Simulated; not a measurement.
SnO2:
```
CELL_PARAMETERS angstrom
      4.76854     0.00000     0.00000
      0.00000     4.76854     0.00000
      0.00000     0.00000     3.21139
ATOMIC_POSITIONS crystal
  Sn 0.00000 0.00000 0.00000
  Sn 0.50000 0.50000 0.50000
  O  0.80630 0.80630 0.50000
  O  0.19370 0.19370 0.50000
  O  0.30630 0.69370 0.00000
  O  0.69370 0.30630 0.00000
```

Relaxed with PBEsol.

### Question
Give the optical modes at the zone centre with their infrared activity from DFPT, PBEsol in a plane-wave PAW code.

### Answer
Transverse frequencies, without the LO–TO term; a row sums one degenerate level.

```tsv
ω (cm⁻¹)	degeneracy	IR ((D/Å)²/amu)	activity	symmetry
104	1	0.00	IR-inactive	B1g
143	1	0.00	IR-inactive	B1u
220	2	19.64	IR	Eu
271	2	4.88	IR	Eu
342	1	0.00	IR-inactive	A2g
448	1	37.80	IR	A2u
454	2	0.00	IR-inactive	Eg
545	1	0.00	IR-inactive	B1u
575	2	44.93	IR	Eu
607	1	0.00	IR-inactive	A1g
732	1	0.00	IR-inactive	B2g
```

### Question
How high does the top mode go among those that the LO–TO term moves?

### Answer
710 cm⁻¹ for q along x, 710 cm⁻¹ for q along y, 652 cm⁻¹ for q along z.

Space group P4_2/mnm (rutile). The cell was relaxed with PBEsol under the symmetry of its start; phonons on a q-mesh show no instability. Scalar-relativistic: spin–orbit coupling is off unless named, which matters more the heavier the elements.

Potentials: the earlier of the program's two PAW sets. The files were generated under PBE; for other functionals the program regenerates the frozen cores, and for LDA and PBEsol the local potential too.
